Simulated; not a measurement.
A relaxation computed with an electronic-structure code, from input to last step.

```yaml
crystal:
  lattice:
    - [0.0, 4.9275801781, 4.9275801781]
    - [4.9275801781, 0.0, 4.9275801781]
    - [4.9275801781, 4.9275801781, 0.0]
  atoms:
    - { symbol: Sr, position: [0.0, 0.0, 0.0] }
    - { symbol: Mg, position: [0.24318, 0.24318, 0.75682] }
    - { symbol: Mg, position: [0.75682, 0.75682, 0.24318] }
    - { symbol: Mg, position: [0.75682, 0.24318, 0.24318] }
    - { symbol: Mg, position: [0.24318, 0.75682, 0.75682] }
    - { symbol: Mg, position: [0.24318, 0.75682, 0.24318] }
    - { symbol: Mg, position: [0.75682, 0.24318, 0.75682] }
    - { symbol: Zr, position: [0.5, 0.5, 0.5] }
basis:
  ecutwfc: 420
kpoints:
  mp_grid: { grid: [4, 4, 4] }
hamiltonian:
  xc: pbe
scf:
  occupations: { method: gaussian, width: 0.1 }
  lower_state_search: "off"
output:
  forces: true
  stress: true
  eigenvalues: true
relax:
  adjacent_minimum: "off"
  f_tol: 0.04
  max_steps: 70
  cell: { stress_tol: 0.4 }
```

```bash
dft run input.yaml --threads 1 --pin off --max-ram 2560MiB --backend cpu --events-out ev --progress --plain --runs-dir out
```

Level of theory: DFT PBE, scalar-relativistic, plane waves, PAW.

Of 12 frames 10 are shown, positions in Å and forces in eV/Å; the SCF threshold varies from step to step. Steps run on the plane waves of an earlier cell, with a Pulay correction in the pressure. The basis is chosen afresh for the last frame, the zero of the energies, and at times for earlier ones too; energy and pressure step there, also at an unchanged geometry. Here that happened at step 8 (-54 meV/atom, 1.3 GPa); the frames before carry an error of that size.

```xyz
8
Lattice="0.0000 4.9276 4.9276 4.9276 0.0000 4.9276 4.9276 4.9276 0.0000" Properties=species:S:1:pos:R:3:forces:R:3 pbc="T T T" step=1 free_energy_over_end_meV_per_atom=1221.34 pressure_GPa=17.31
Sr    0.0000    0.0000    0.0000    0.0000    0.0000    0.0000
Mg    4.9276    4.9276    2.3966    0.0000    0.0000    1.8329
Mg    4.9276    4.9276    7.4586    0.0000    0.0000   -1.8329
Mg    2.3966    4.9276    4.9276    1.8329    0.0000    0.0000
Mg    7.4586    4.9276    4.9276   -1.8329    0.0000    0.0000
Mg    4.9276    2.3966    4.9276    0.0000    1.8329    0.0000
Mg    4.9276    7.4586    4.9276    0.0000   -1.8329    0.0000
Zr    4.9276    4.9276    4.9276    0.0000    0.0000    0.0000
8
Lattice="0.0000 5.1691 5.1691 5.1691 0.0000 5.1691 5.1691 5.1691 0.0000" Properties=species:S:1:pos:R:3:forces:R:3 pbc="T T T" step=2 free_energy_over_end_meV_per_atom=751.04 pressure_GPa=10.79
Sr    0.0000    0.0000    0.0000    0.0000    0.0000    0.0000
Mg    5.1691    5.1691    2.5796    0.0000    0.0000    1.2475
Mg    5.1691    5.1691    7.7587    0.0000    0.0000   -1.2475
Mg    2.5796    5.1691    5.1691    1.2475    0.0000    0.0000
Mg    7.7587    5.1691    5.1691   -1.2475    0.0000    0.0000
Mg    5.1691    2.5796    5.1691    0.0000    1.2475    0.0000
Mg    5.1691    7.7587    5.1691    0.0000   -1.2475    0.0000
Zr    5.1691    5.1691    5.1691    0.0000    0.0000    0.0000
8
Lattice="0.0000 5.4094 5.4094 5.4094 0.0000 5.4094 5.4094 5.4094 0.0000" Properties=species:S:1:pos:R:3:forces:R:3 pbc="T T T" step=3 free_energy_over_end_meV_per_atom=418.37 pressure_GPa=6.73
Sr    0.0000    0.0000    0.0000    0.0000    0.0000    0.0000
Mg    5.4094    5.4094    2.7984    0.0000    0.0000    0.5120
Mg    5.4094    5.4094    8.0204    0.0000    0.0000   -0.5120
Mg    2.7984    5.4094    5.4094    0.5120    0.0000    0.0000
Mg    8.0204    5.4094    5.4094   -0.5120    0.0000    0.0000
Mg    5.4094    2.7984    5.4094    0.0000    0.5120    0.0000
Mg    5.4094    8.0204    5.4094    0.0000   -0.5120    0.0000
Zr    5.4094    5.4094    5.4094    0.0000    0.0000    0.0000
8
Lattice="0.0000 5.8891 5.8891 5.8891 0.0000 5.8891 5.8891 5.8891 0.0000" Properties=species:S:1:pos:R:3:forces:R:3 pbc="T T T" step=5 free_energy_over_end_meV_per_atom=118.08 pressure_GPa=1.67
Sr    0.0000    0.0000    0.0000    0.0000    0.0000    0.0000
Mg    5.8891    5.8891    3.1547    0.0000    0.0000    0.0393
Mg    5.8891    5.8891    8.6235    0.0000    0.0000   -0.0393
Mg    3.1547    5.8891    5.8891    0.0393    0.0000    0.0000
Mg    8.6235    5.8891    5.8891   -0.0393    0.0000    0.0000
Mg    5.8891    3.1547    5.8891    0.0000    0.0393    0.0000
Mg    5.8891    8.6235    5.8891    0.0000   -0.0393    0.0000
Zr    5.8891    5.8891    5.8891    0.0000    0.0000    0.0000
8
Lattice="0.0000 6.0932 6.0932 6.0932 0.0000 6.0932 6.0932 6.0932 0.0000" Properties=species:S:1:pos:R:3:forces:R:3 pbc="T T T" step=6 free_energy_over_end_meV_per_atom=92.44 pressure_GPa=-0.21
Sr    0.0000    0.0000    0.0000    0.0000    0.0000    0.0000
Mg    6.0932    6.0932    3.2913    0.0000    0.0000    0.0428
Mg    6.0932    6.0932    8.8950    0.0000    0.0000   -0.0428
Mg    3.2913    6.0932    6.0932    0.0428    0.0000    0.0000
Mg    8.8950    6.0932    6.0932   -0.0428    0.0000    0.0000
Mg    6.0932    3.2913    6.0932    0.0000    0.0428    0.0000
Mg    6.0932    8.8950    6.0932    0.0000   -0.0428    0.0000
Zr    6.0932    6.0932    6.0932    0.0000    0.0000    0.0000
8
Lattice="0.0000 6.0722 6.0722 6.0722 0.0000 6.0722 6.0722 6.0722 0.0000" Properties=species:S:1:pos:R:3:forces:R:3 pbc="T T T" step=7 free_energy_over_end_meV_per_atom=92.01 pressure_GPa=0.01
Sr    0.0000    0.0000    0.0000    0.0000    0.0000    0.0000
Mg    6.0722    6.0722    3.2834    0.0000    0.0000    0.0112
Mg    6.0722    6.0722    8.8610    0.0000    0.0000   -0.0112
Mg    3.2834    6.0722    6.0722    0.0112    0.0000    0.0000
Mg    8.8610    6.0722    6.0722   -0.0112    0.0000    0.0000
Mg    6.0722    3.2834    6.0722    0.0000    0.0112    0.0000
Mg    6.0722    8.8610    6.0722    0.0000   -0.0112    0.0000
Zr    6.0722    6.0722    6.0722    0.0000    0.0000    0.0000
8
Lattice="0.0000 6.0722 6.0722 6.0722 0.0000 6.0722 6.0722 6.0722 0.0000" Properties=species:S:1:pos:R:3:forces:R:3 pbc="T T T" step=8 free_energy_over_end_meV_per_atom=38.49 pressure_GPa=1.33
Sr    0.0000    0.0000    0.0000    0.0000    0.0000    0.0000
Mg    6.0722    6.0722    3.2834    0.0000    0.0000    0.0119
Mg    6.0722    6.0722    8.8610    0.0000    0.0000   -0.0119
Mg    3.2834    6.0722    6.0722    0.0119    0.0000    0.0000
Mg    8.8610    6.0722    6.0722   -0.0119    0.0000    0.0000
Mg    6.0722    3.2834    6.0722    0.0000    0.0119    0.0000
Mg    6.0722    8.8610    6.0722    0.0000   -0.0119    0.0000
Zr    6.0722    6.0722    6.0722    0.0000    0.0000    0.0000
8
Lattice="0.0000 6.4562 6.4562 6.4562 0.0000 6.4562 6.4562 6.4562 0.0000" Properties=species:S:1:pos:R:3:forces:R:3 pbc="T T T" step=10 free_energy_over_end_meV_per_atom=0.82 pressure_GPa=-0.01
Sr    0.0000    0.0000    0.0000    0.0000    0.0000    0.0000
Mg    6.4562    6.4562    3.5895    0.0000    0.0000   -0.0586
Mg    6.4562    6.4562    9.3228    0.0000    0.0000    0.0586
Mg    3.5895    6.4562    6.4562   -0.0586    0.0000    0.0000
Mg    9.3228    6.4562    6.4562    0.0586    0.0000    0.0000
Mg    6.4562    3.5895    6.4562    0.0000   -0.0586    0.0000
Mg    6.4562    9.3228    6.4562    0.0000    0.0586    0.0000
Zr    6.4562    6.4562    6.4562    0.0000    0.0000    0.0000
8
Lattice="0.0000 6.4336 6.4336 6.4336 0.0000 6.4336 6.4336 6.4336 0.0000" Properties=species:S:1:pos:R:3:forces:R:3 pbc="T T T" step=11 free_energy_over_end_meV_per_atom=0.26 pressure_GPa=0.00
Sr    0.0000    0.0000    0.0000    0.0000    0.0000    0.0000
Mg    6.4336    6.4336    3.5587    0.0000    0.0000   -0.0165
Mg    6.4336    6.4336    9.3084    0.0000    0.0000    0.0165
Mg    3.5587    6.4336    6.4336   -0.0165    0.0000    0.0000
Mg    9.3084    6.4336    6.4336    0.0165    0.0000    0.0000
Mg    6.4336    3.5587    6.4336    0.0000   -0.0165    0.0000
Mg    6.4336    9.3084    6.4336    0.0000    0.0165    0.0000
Zr    6.4336    6.4336    6.4336    0.0000    0.0000    0.0000
8
Lattice="0.0000 6.4336 6.4336 6.4336 0.0000 6.4336 6.4336 6.4336 0.0000" Properties=species:S:1:pos:R:3:forces:R:3 pbc="T T T" step=12 free_energy_over_end_meV_per_atom=0.00 pressure_GPa=0.01
Sr    0.0000    0.0000    0.0000    0.0000    0.0000    0.0000
Mg    6.4336    6.4336    3.5587    0.0000    0.0000   -0.0164
Mg    6.4336    6.4336    9.3084    0.0000    0.0000    0.0164
Mg    3.5587    6.4336    6.4336   -0.0164    0.0000    0.0000
Mg    9.3084    6.4336    6.4336    0.0164    0.0000    0.0000
Mg    6.4336    3.5587    6.4336    0.0000   -0.0164    0.0000
Mg    6.4336    9.3084    6.4336    0.0000    0.0164    0.0000
Zr    6.4336    6.4336    6.4336    0.0000    0.0000    0.0000
```

The start puts this composition into another compound's structure type, which needn't suit it. The cell swells from 29.9 to 66.6 Å³ an atom, so the end can be far from any stable crystal. At the end the space group is Fm-3m (tolerance 0.05 Å).

The run took 73 s on 1 thread of Intel(R) Xeon(R) Platinum 8488C (Sapphire Rapids) (shared host), peak memory 0.81 GiB.

The k mesh is coarse.